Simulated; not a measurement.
Calculated with an electronic-structure code: HfH2, vacancy hop by nudged elastic band

Input:

```yaml
crystal:
  lattice:
    - [-3.489956, 3.489956, 4.37599]
    - [3.489956, -3.489956, 4.37599]
    - [3.489956, 3.489956, -4.37599]
  atoms:
    - { symbol: H, position: [0.3800422, 0.12202839, 0.24656675] }
    - { symbol: H, position: [0.12990351, 0.36880444, 0.2488291] }
    - { symbol: Hf, position: [-0.00454384, -0.00144961, 0.00036822] }
    - { symbol: H, position: [0.37259623, 0.12465445, 0.75133644] }
    - { symbol: H, position: [0.12624699, 0.37841647, 0.752646] }
    - { symbol: Hf, position: [-0.00096924, 0.00144079, 0.50397125] }
    - { symbol: H, position: [0.37896477, 0.62759533, 0.25639153] }
    - { symbol: H, position: [0.12352781, 0.87815084, 0.25330084] }
    - { symbol: Hf, position: [-0.00563643, 0.496963, -0.00754805] }
    - { symbol: H, position: [0.38329895, 0.62126434, 0.7539263] }
    - { symbol: H, position: [0.12904171, 0.86832384, 0.74600662] }
    - { symbol: Hf, position: [-0.00246652, 0.50174978, 0.49772835] }
    - { symbol: H, position: [0.87720925, 0.12392871, 0.25292384] }
    - { symbol: H, position: [0.6223514, 0.37213988, 0.24409739] }
    - { symbol: Hf, position: [0.49797006, 0.0013097, 0.00018198] }
    - { symbol: H, position: [0.87547198, 0.12576617, 0.74211978] }
    - { symbol: H, position: [0.62472261, 0.37632052, 0.75122943] }
    - { symbol: H, position: [0.87205941, 0.62546503, 0.25258508] }
    - { symbol: H, position: [0.63230317, 0.87959361, 0.24909284] }
    - { symbol: Hf, position: [0.4967763, 0.49751323, -0.00523945] }
    - { symbol: H, position: [0.87649924, 0.62587326, 0.75834545] }
    - { symbol: H, position: [0.62323876, 0.87756988, 0.74820873] }
    - { symbol: Hf, position: [0.49814024, 0.49819304, 0.49693116] }
kpoints:
  mp_grid: { grid: [3, 3, 3] }
magnetization:
  spin_polarized: false
scf:
  occupations: { method: gaussian, width: 0.1 }
hamiltonian:
  pseudopotentials: { kind: paw }
  xc: pbe
basis:
  ecutwfc: 420
neb:
  images: 5
  relax_end_points: true
  climbing: true
  f_tol: 0.05
  max_iterations: 40
  order_check: false
  final_atoms:
    - { symbol: H, position: [0.3800422, 0.12202839, 0.24656675] }
    - { symbol: H, position: [0.12990351, 0.36880444, 0.2488291] }
    - { symbol: Hf, position: [-0.00454384, -0.00144961, 0.00036822] }
    - { symbol: H, position: [0.37259623, 0.12465445, 0.75133644] }
    - { symbol: H, position: [0.12624699, 0.37841647, 0.752646] }
    - { symbol: Hf, position: [-0.00096924, 0.00144079, 0.50397125] }
    - { symbol: H, position: [0.37896477, 0.62759533, 0.25639153] }
    - { symbol: H, position: [0.12352781, 0.87815084, 0.25330084] }
    - { symbol: Hf, position: [-0.49728774, 0.00474509, -0.49826184] }
    - { symbol: H, position: [0.38329895, 0.62126434, 0.7539263] }
    - { symbol: H, position: [0.12904171, 0.86832384, 0.74600662] }
    - { symbol: Hf, position: [-0.00246652, 0.50174978, 0.49772835] }
    - { symbol: H, position: [0.87720925, 0.12392871, 0.25292384] }
    - { symbol: H, position: [0.6223514, 0.37213988, 0.24409739] }
    - { symbol: Hf, position: [0.49797006, 0.0013097, 0.00018198] }
    - { symbol: H, position: [0.87547198, 0.12576617, 0.74211978] }
    - { symbol: H, position: [0.62472261, 0.37632052, 0.75122943] }
    - { symbol: H, position: [0.87205941, 0.62546503, 0.25258508] }
    - { symbol: H, position: [0.63230317, 0.87959361, 0.24909284] }
    - { symbol: Hf, position: [0.4967763, 0.49751323, -0.00523945] }
    - { symbol: H, position: [0.87649924, 0.62587326, 0.75834545] }
    - { symbol: H, position: [0.62323876, 0.87756988, 0.74820873] }
    - { symbol: Hf, position: [0.49814024, 0.49819304, 0.49693116] }
```

Launch command:

```bash
dft run input.yaml --threads 4 --pin off --max-ram 8192MiB --backend cpu --events-out ev --progress --plain --runs-dir out
```

Origin of the cell: a database entry, scaled a little.

The cell is 2×2×2 cells of HfH2 with one Hf taken out; atom 9 (Hf) hops into the empty site, 3.24 Å away before the end points are relaxed. All atoms were shaken by about 0.02 Å first.

Output (shortened):

```
SCF iter   1: F=—  HF=-110312.887446 eV  Δρ=4.00e-3  dr2=4.77e-2  defer=40
SCF iter   2: F=—  HF=-110312.881359 eV  Δρ=1.10e-3  dr2=2.33e-3  defer=52
SCF iter   3: F=—  HF=-110312.881532 eV  Δρ=4.55e-4  dr2=5.42e-4  defer=52
[… 2 lines left out …]
SCF iter   6: F=—  HF=-110312.881217 eV  Δρ=2.47e-5  dr2=1.94e-6  defer=52
SCF iter   7: F=—  HF=-110312.881217 eV  Δρ=7.07e-6  dr2=1.79e-7  defer=52
SCF iter   8: F=-110312.881217 eV  HF=-110312.881217 eV  Δρ=2.14e-6  dr2=2.08e-8
NEB iter   1: max|band force component| = 1.351e1 eV/Å  barrier→ = 11.8064 eV  barrier← = 11.8064 eV  Δτ_max = 0.2000 Å  (61 SCF iters)
NEB iter   2: max|band force component| = 7.075e0 eV/Å  barrier→ = 6.6921 eV  barrier← = 6.6921 eV  Δτ_max = 0.2000 Å  (45 SCF iters)
NEB iter   3: max|band force component| = 3.076e0 eV/Å  barrier→ = 4.6660 eV  barrier← = 4.6660 eV  Δτ_max = 0.1951 Å  (45 SCF iters)
NEB iter   4: max|band force component| = 8.637e-1 eV/Å  barrier→ = 3.4235 eV  barrier← = 3.4235 eV  Δτ_max = 0.1947 Å  (42 SCF iters)
NEB iter   5: max|band force component| = 5.635e-1 eV/Å  barrier→ = 3.0445 eV  barrier← = 3.0445 eV  Δτ_max = 0.0769 Å  (38 SCF iters)
NEB iter   6: max|band force component| = 1.574e-1 eV/Å  barrier→ = 2.9410 eV  barrier← = 2.9410 eV  CI = image 3  Δτ_max = 0.0324 Å  (37 SCF iters)
NEB iter   7: max|band force component| = 5.424e-2 eV/Å  barrier→ = 2.9237 eV  barrier← = 2.9237 eV  CI = image 3  Δτ_max = 0.0259 Å  (33 SCF iters)
NEB iter   8: max|band force component| = 2.888e-2 eV/Å  barrier→ = 2.9199 eV  barrier← = 2.9199 eV  CI = image 3  Δτ_max = 0.0000 Å  (28 SCF iters)
--- NEB band (7 images, 8 band iterations, 329 SCF iterations, 47 more in tests of the images' electronic states and relaxations of end points) ---
  forward barrier  = 2.919899 eV
  backward barrier = 2.919889 eV
  lagrangian_above_aufbau_ev (what the smearing adds, to first order; not taken off the barriers): saddle image -0.013122 eV, end points -0.019589 and -0.019526 eV
  climbing image's point = of an order that was not read
  energies are F+E_penalty+E_count in eV, relative to image 0
  image     s (Å)  Δ vs image 0  max|band force component| (eV/Å)
      0    0.0000      0.000000                                 —
      1    0.7010      0.590627                          7.081e-3
      2    1.4019      2.152175                          1.884e-2
  *   3    2.1028      2.919899                          2.888e-2
      4    2.8050      2.156492                          2.154e-2
      5    3.5073      0.600400                          5.719e-3
      6    4.2098      0.000010                                 —
```

The converged band:

| image | path over all atoms (Å) | ΔF (eV) | Hf x | y | z (Å) |
| --- | --- | --- | --- | --- | --- |
| 0 | 0.00 | 0.000 | 1.74 | -1.74 | 2.19 |
| 1 | 0.70 | 0.591 | 1.57 | -1.92 | 1.90 |
| 2 | 1.40 | 2.152 | 1.24 | -2.24 | 1.51 |
| 3 | 2.10 | 2.920 | 0.87 | -2.61 | 1.10 |
| 4 | 2.80 | 2.156 | 0.50 | -2.98 | 0.69 |
| 5 | 3.51 | 0.600 | 0.17 | -3.31 | 0.29 |
| 6 | 4.21 | 0.000 | 0.00 | -3.49 | 0.00 |

Highest image (3), forces in eV/Å:

```xyz
23
Lattice="-3.490 3.490 4.376 3.490 -3.490 4.376 3.490 3.490 -4.376" Properties=species:S:1:pos:R:3:forces:R:3 pbc="T T T" image=3
H     0.073    1.910    1.125    0.006    0.005   -0.004
H     1.666   -0.162    1.063   -0.006   -0.003    0.006
Hf   -0.039    0.169   -0.036   -0.013   -0.003    0.029
H     1.757    3.593   -0.899    0.007   -0.003    0.002
H     3.472    1.646   -1.284   -0.007    0.003   -0.002
Hf    1.575    1.782   -2.151    0.002    0.016   -0.026
H     1.770   -0.028    3.281    0.008   -0.008    0.001
H     3.458   -1.716    3.281   -0.008    0.008    0.001
Hf    0.872   -2.613    1.097    0.000    0.000   -0.001
H     3.584    1.650    1.095    0.002   -0.001    0.000
H     5.135    0.099    1.095   -0.001    0.002    0.000
Hf    3.469   -0.016   -0.054    0.007    0.007    0.020
H    -1.786    3.530    3.283    0.007   -0.007    0.000
H     0.035    1.709    3.283   -0.007    0.007    0.000
Hf   -1.729    1.765    2.244   -0.009   -0.009   -0.020
H    -0.434    5.676    1.101    0.022   -0.023   -0.004
H     2.181    3.061    1.101   -0.023    0.022   -0.004
H    -0.167    1.671    5.439   -0.003   -0.006    0.006
H     1.906    0.078    5.501    0.005    0.006   -0.005
Hf    0.164   -0.035    4.340   -0.003   -0.013    0.029
H     1.641    3.476    3.092    0.003   -0.007   -0.002
H     3.589    1.761    3.477   -0.003    0.007    0.002
Hf    1.778    1.580    2.225    0.016    0.002   -0.026
```

Barrier of this path: 2.92 eV forwards, 2.92 eV backwards, after 8 band iterations.

Caveats: no moments, though an odd count or open d shells may carry them; no spin-orbit coupling, though heavy elements are present; the k mesh is coarse if the cell is a metal; a small cell with a neutral vacancy and no spin, whose shape can make like sites unlike; the cell is held at a rescaled volume, and strain moves barriers; the hop was drawn among near neighbours and need not be the easiest path; few images and a loose tolerance, and neither the top nor the ends were tested for their order.

It ran for 6.3 min on 4 threads of Intel(R) Xeon(R) 6975P-C (Granite Rapids), on a shared host, peak memory 2.2 GiB, from the program's own first density.
